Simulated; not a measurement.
**HfGe$_{2}$: vacancy hop by nudged elastic band**

Input:

```yaml
crystal:
  lattice:
    - [7.679656, 0.0, 0.0]
    - [1.919914, -7.550031, 0.0]
    - [0.0, 0.0, -7.608]
  atoms:
    - { symbol: Hf, position: [0.05277584, 0.78611946, 0.37081822] }
    - { symbol: Hf, position: [0.44947466, 0.21329914, 0.12780689] }
    - { symbol: Ge, position: [0.37134472, 0.49880737, 0.37520123] }
    - { symbol: Ge, position: [0.12456866, 0.50104485, 0.12696433] }
    - { symbol: Ge, position: [0.22144456, 0.11596474, 0.3760479] }
    - { symbol: Ge, position: [0.28021139, 0.88021803, 0.12457129] }
    - { symbol: Hf, position: [0.05385898, 0.78465413, 0.87333977] }
    - { symbol: Hf, position: [0.44886157, 0.21489034, 0.62231412] }
    - { symbol: Ge, position: [0.3742907, 0.49936207, 0.87849382] }
    - { symbol: Ge, position: [0.12511279, 0.4948098, 0.62608931] }
    - { symbol: Ge, position: [0.21487357, 0.12122715, 0.86987592] }
    - { symbol: Ge, position: [0.27908032, 0.88123831, 0.62212856] }
    - { symbol: Hf, position: [0.94917212, 0.20553285, 0.12580893] }
    - { symbol: Ge, position: [0.87946745, 0.49977911, 0.37382539] }
    - { symbol: Ge, position: [0.62215695, 0.50510522, 0.12241198] }
    - { symbol: Ge, position: [0.71776752, 0.11511677, 0.3756199] }
    - { symbol: Ge, position: [0.78525219, 0.87865084, 0.12287474] }
    - { symbol: Hf, position: [0.5520576, 0.7881385, 0.8762397] }
    - { symbol: Hf, position: [0.95368079, 0.21032883, 0.62395322] }
    - { symbol: Ge, position: [0.87787523, 0.4957031, 0.87609501] }
    - { symbol: Ge, position: [0.62605144, 0.49795766, 0.62220854] }
    - { symbol: Ge, position: [0.72065741, 0.11726509, 0.87593958] }
    - { symbol: Ge, position: [0.7757669, 0.88437035, 0.62593198] }
kpoints:
  mp_grid: { grid: [2, 2, 2] }
magnetization:
  spin_polarized: false
scf:
  occupations: { method: cold, width: 0.15 }
hamiltonian:
  pseudopotentials: { kind: paw }
  xc: pbe
basis:
  ecutwfc: 420
neb:
  images: 3
  relax_end_points: true
  climbing: true
  f_tol: 0.05
  max_iterations: 40
  order_check: false
  final_atoms:
    - { symbol: Hf, position: [0.05277584, 0.78611946, 0.37081822] }
    - { symbol: Hf, position: [0.44947466, 0.21329914, 0.12780689] }
    - { symbol: Ge, position: [0.37134472, 0.49880737, 0.37520123] }
    - { symbol: Ge, position: [0.12456866, 0.50104485, 0.12696433] }
    - { symbol: Ge, position: [0.22144456, 0.11596474, 0.3760479] }
    - { symbol: Ge, position: [0.28021139, 0.88021803, 0.12457129] }
    - { symbol: Hf, position: [0.05385898, 0.78465413, 0.87333977] }
    - { symbol: Hf, position: [0.55308773, -0.2124237, 0.37281952] }
    - { symbol: Ge, position: [0.3742907, 0.49936207, 0.87849382] }
    - { symbol: Ge, position: [0.12511279, 0.4948098, 0.62608931] }
    - { symbol: Ge, position: [0.21487357, 0.12122715, 0.86987592] }
    - { symbol: Ge, position: [0.27908032, 0.88123831, 0.62212856] }
    - { symbol: Hf, position: [0.94917212, 0.20553285, 0.12580893] }
    - { symbol: Ge, position: [0.87946745, 0.49977911, 0.37382539] }
    - { symbol: Ge, position: [0.62215695, 0.50510522, 0.12241198] }
    - { symbol: Ge, position: [0.71776752, 0.11511677, 0.3756199] }
    - { symbol: Ge, position: [0.78525219, 0.87865084, 0.12287474] }
    - { symbol: Hf, position: [0.5520576, 0.7881385, 0.8762397] }
    - { symbol: Hf, position: [0.95368079, 0.21032883, 0.62395322] }
    - { symbol: Ge, position: [0.87787523, 0.4957031, 0.87609501] }
    - { symbol: Ge, position: [0.62605144, 0.49795766, 0.62220854] }
    - { symbol: Ge, position: [0.72065741, 0.11726509, 0.87593958] }
    - { symbol: Ge, position: [0.7757669, 0.88437035, 0.62593198] }
```

Run with:

```bash
dft run input.yaml --threads 4 --pin off --max-ram 8192MiB --backend cpu --events-out ev --progress --plain --runs-dir out
```

Origin of the cell: a database entry, scaled a little.

The cell is 2×1×2 cells of HfGe2 with one Hf taken out; atom 8 (Hf) hops into the empty site, 3.74 Å away before the end points are relaxed. All atoms were shaken by about 0.02 Å first.

Output (shortened):

```
Warning: neb: disabling space-group detection — the band's intermediate images generally break the endpoint symmetry, so no spatial operation reduces the k-mesh or symmetrises the density, ex […]
Pseudopotentials: kind: paw
Pseudopotential: Hf, paw, valence charge 26, recommended cutoff 420 eV (normal), Hf.paw
Pseudopotential: Ge, paw, valence charge 14, recommended cutoff 420 eV (normal), Ge.paw
Functional definition: PBE
  exchange = pbe_x(kappa = kappa, mu = beta*pi^2/3)
  correlation = pbe_c(beta = beta)
parallel-image band execution: 3 concurrent image workers
NEB image 0
Crystal: 23 atoms, lattice volume = 441.124 Å³
Basis set: ecut = 420 eV, 8581 PW (Γ), exchange–correlation on 108×108×108 points (8 copies of the dense FFT grid, shifted against one another)
Bands: 244, of which v1, the nominal top of the filled ones, is band 203 counted from 1 (202 counted from 0)
[… 6 lines left out …]
Initial density: superposition of atomic densities (neutral atoms: chi_scale 0, normalization atom), corrected by the library's trained network
Functional: x = pbe(κ = 0.804, μ = 0.219515), c = pbe(β = 0.066725)
SCF iter   1: F=—  HF=-178777.589428 eV  Δρ=3.25e-3  dr2=1.13e-1  defer=22
SCF iter   2: F=—  HF=-178777.588403 eV  S|Δr|=    0.00e0  Δρ=1.42e-3  dr2=3.54e-2  defer=22
SCF iter   3: F=—  HF=-178777.582864 eV  S|Δr|=    0.00e0  Δρ=5.14e-4  dr2=3.38e-3  defer=22
[… 2 lines left out …]
SCF iter   6: F=—  HF=-178777.582240 eV  S|Δr|=    0.00e0  Δρ=1.48e-5  dr2=1.11e-6  defer=22
SCF iter   7: F=—  HF=-178777.582240 eV  S|Δr|=    0.00e0  Δρ=5.49e-6  dr2=1.91e-7  defer=22
SCF iter   8: F=-178777.582240 eV  HF=-178777.582240 eV  S|Δr|=    0.00e0  Δρ=1.73e-6  dr2=2.15e-8
NEB iter   1: max|band force component| = 5.017e0 eV/Å  barrier→ = 7.8891 eV  barrier← = 7.8891 eV  Δτ_max = 0.2000 Å  (44 SCF iters)
NEB iter   2: max|band force component| = 1.283e0 eV/Å  barrier→ = 5.0572 eV  barrier← = 5.0572 eV  Δτ_max = 0.1988 Å  (28 SCF iters)
NEB iter   3: max|band force component| = 5.273e-1 eV/Å  barrier→ = 4.1849 eV  barrier← = 4.1849 eV  Δτ_max = 0.0800 Å  (30 SCF iters)
NEB iter   4: max|band force component| = 2.643e-1 eV/Å  barrier→ = 4.0138 eV  barrier← = 4.0137 eV  CI = image 2  Δτ_max = 0.0566 Å  (25 SCF iters)
NEB iter   5: max|band force component| = 8.315e-2 eV/Å  barrier→ = 3.9777 eV  barrier← = 3.9777 eV  CI = image 2  Δτ_max = 0.0265 Å  (23 SCF iters)
NEB iter   6: max|band force component| = 3.522e-2 eV/Å  barrier→ = 3.9709 eV  barrier← = 3.9709 eV  CI = image 2  Δτ_max = 0.0136 Å  (21 SCF iters)
NEB iter   7: max|band force component| = 3.985e-2 eV/Å  barrier→ = 3.9698 eV  barrier← = 3.9698 eV  CI = image 2  Δτ_max = 0.0000 Å  (7 SCF iters)
--- NEB band (5 images, 7 band iterations, 178 SCF iterations, 86 more in tests of the images' electronic states and relaxations of end points) ---
  forward barrier  = 3.969818 eV
  backward barrier = 3.969805 eV
  lagrangian_above_aufbau_ev (what the smearing adds, to first order; not taken off the barriers): saddle image +0.003026 eV, end points -0.001391 and -0.001363 eV
  climbing image's point = of an order that was not read
  energies are F+E_penalty+E_count in eV, relative to image 0
  image     s (Å)  Δ vs image 0  max|band force component| (eV/Å)
      0    0.0000      0.000000                                 —
      1    1.0608      2.071546                          3.985e-2
  *   2    2.1208      3.969818                          1.660e-2
      3    3.1808      2.071362                          3.761e-2
      4    4.2417      0.000012                                 —
```

The converged band:

```
image  path over all atoms (Å)  ΔF (eV)  Hf x      y  z (Å)
    0                     0.00    0.000  3.85  -1.59  -4.77
    1                     1.06    2.072  3.84  -0.82  -4.36
    2                     2.12    3.970  3.84   0.01  -3.80
    3                     3.18    2.071  3.84   0.84  -3.24
    4                     4.24    0.000  3.83   1.60  -2.83
```

Highest image (2), forces in eV/Å:

```xyz
23
Lattice="7.680 0.000 0.000 1.920 -7.550 0.000 0.000 0.000 -7.608" Properties=species:S:1:pos:R:3:forces:R:3 pbc="T T T" image=2
Hf    1.958   -5.980   -2.858    0.001    0.001    0.003
Hf    3.838   -1.568   -0.879   -0.002    0.005    0.002
Ge    3.884   -3.840   -2.843    0.006   -0.006    0.003
Ge    1.919   -3.770   -0.953   -0.002   -0.001    0.004
Ge    1.780   -1.230   -2.725    0.006    0.013    0.001
Ge    3.991   -6.661   -1.126    0.000   -0.006    0.005
Hf    1.932   -5.989   -6.830    0.005   -0.014    0.013
Hf    3.841    0.008   -3.801    0.000    0.000    0.001
Ge    3.796   -3.721   -6.660    0.003    0.005   -0.017
Ge    1.991   -3.580   -4.768   -0.010    0.005    0.001
Ge    2.011   -0.856   -6.517    0.007    0.001    0.010
Ge    3.710   -6.335   -4.905    0.001   -0.014   -0.002
Hf    7.669   -1.546   -0.771   -0.005    0.013   -0.012
Ge    7.610   -3.955   -2.833    0.010   -0.004   -0.001
Ge    5.804   -3.814   -0.941   -0.004   -0.004    0.016
Ge    5.891   -1.199   -2.696   -0.002    0.013    0.003
Ge    7.590   -6.678   -1.084   -0.006   -0.001   -0.010
Hf    5.763   -5.966   -6.722    0.002   -0.005   -0.003
Hf    7.643   -1.555   -4.743   -0.001    0.000   -0.003
Ge    7.681   -3.765   -6.649    0.002    0.001   -0.004
Ge    5.717   -3.695   -4.758   -0.006    0.007   -0.002
Ge    5.610   -0.874   -6.475    0.000    0.006   -0.005
Ge    7.821   -6.304   -4.876   -0.006   -0.014   -0.001
```

Barrier of this path: 3.97 eV forwards, 3.97 eV backwards, after 7 band iterations.

Caveats: no moments, though an odd count or open d shells may carry them; no spin-orbit coupling, though heavy elements are present; the k mesh is coarse if the cell is a metal; a small cell with a neutral vacancy and no spin, whose shape can make like sites unlike; the cell is held at a rescaled volume, and strain moves barriers; the hop was drawn among near neighbours and need not be the easiest path; few images and a loose tolerance, and neither the top nor the ends were tested for their order.

It ran for 13 min on 4 threads of Arm Neoverse V1, on a shared host, peak memory 3.8 GiB, from the program's own first density.
